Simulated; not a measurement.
Problem. HfSiO4 in space group I4_1/amd (No. 141; Hf on 4a, Si on 4b, O on 16h) is relaxed with plane-wave PAW HSE06. What lattice parameters of the conventional cell result?

Solution. a = 6.591 Å, c = 5.960 Å.

Problem. Give the free coordinates with the occupied sites.

Solution. In one choice of origin and axes:

```csv
atom,site,symmetry,x,y,z
Hf,4a,-4m2,0.0000,0.0000,0.0000
Si,4b,-4m2,0.0000,0.0000,0.5000
O,16h,.m.,0.3160,0.0000,0.0694
```

Problem. Is it a metal or does it have a gap at this level?

Solution. A gap of 7.24 eV, indirect.

Symmetry was held in the HSE06 relaxation. The run is not spin-polarised. The hybrid was solved on a coarse mesh, the path and, where they were found, the r²SCAN edge points; its band edges are the extreme levels among these. Spin–orbit coupling is left out wherever it is not named.

Potentials: the later of the program's two PAW sets.
